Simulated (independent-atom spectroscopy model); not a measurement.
**X-ray fluorescence of ThB₆**

Material: ThB₆, density 7.189 g/cm³ (from a cell in the Crystallography Open Database). Calculated with the Sherman equation for a thick sample under monochromatic light: primary fluorescence only, ideal detector. Only a fixed set of main lines is modelled (Kα, Kβ; from Sc Lℓ, Lη, Lα, Lβ1-4,6,15, Lγ1-3; from Gd Mα and Mβ, which are rough), and Siegbahn partners within 80 eV are merged at their weighted mean. Lines under 1 keV or 0.3 % are left out.

Conditions: 8.048 keV photons, incidence 45°, take-off 45° from the surface.

| energy (keV) | assignment | relative intensity | depth (μm) |
| --- | --- | --- | --- |
| 2.996 | Th Mα1,2 | 100.0 | 1.2 |
| 3.147 | Th Mβ | 72.0 | 1.3 |

The depth is the 1/e sampling depth of each line in this geometry.

No peak is listed for B: its lines are not excited, lie outside the range or fall under the cut.
